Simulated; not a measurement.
An input:

Input:
```yaml
crystal:
  lattice:
    - [2.2369214982, -3.7986112649, 0.0]
    - [2.2369214982, 3.7986112649, 0.0]
    - [0.0, 0.0, 4.5262383456]
  atoms:
    - { symbol: Ga, position: [0.6559970967, 0.3440029033, 0.4153522389] }
    - { symbol: Ga, position: [0.3440029033, 0.6559970967, 0.5846477611] }
    - { symbol: Ga, position: [0.8440029033, 0.1559970967, 0.9153522389] }
    - { symbol: Ga, position: [0.1559970967, 0.8440029033, 0.0846477611] }
kpoints:
  mp_grid: { grid: [11, 11, 9] }
  band_path:
    path:
      - [[0.0, 0.0, 0.0], [-0.5, 0.5, 0.0], [-0.336694549, 0.663305451, 0.0]]  # Γ-Y-C_0
      - [[0.336694549, 0.336694549, 0.0], [0.0, 0.0, 0.0], [0.0, 0.0, 0.5], [0.336694549, 0.336694549, 0.5]]  # Σ_0-Γ-Z-A_0
      - [[-0.336694549, 0.663305451, 0.5], [-0.5, 0.5, 0.5], [-0.5, 0.5, 0.0]]  # E_0-T-Y
      - [[0.0, 0.0, 0.0], [0.0, 0.5, 0.0], [0.0, 0.5, 0.5], [0.0, 0.0, 0.5], [-0.5, 0.5, 0.5]]  # Γ-S-R-Z-T
    npoints: 10
hamiltonian:
  xc: r2scan
  pseudopotentials: { paw: { folder: ./paw }, kind: paw }
scf:
  n_extra_bands: 8
  convergence: { dr2_threshold: 0.0000000001 }
  occupations: { method: gaussian, width: 0.1 }
checkpoint: { write: metal.run }
output:
  forces: true
  stress: true
  eigenvalues: true
  cutoff_correction: 700 eV
  dos:
    e_range: [-15.0, 12.0]
    de: 0.05
    nscf_kmesh: { grid: [16, 16, 14] }
    projected: { site_lists: { cell: [Ga] } }
```

Question: How many symmetry operations and irreducible k-points will the run report?

Answer: 8 operations, 180 of 1089 k-points.

Question: With a cutoff of 500 eV, how many plane waves at Γ?

Answer: 1953.

It took about 2.1 core-minutes (a rough figure) on shared server cores.

Space group Cmce (α-Ga). The r²SCAN relaxation kept the symmetry of its start.

Potentials: the earlier of the program's two PAW sets. The files were generated under PBE; for other functionals the program regenerates the frozen cores, and for LDA and PBEsol the local potential too.

The program is a plane-wave DFT code.
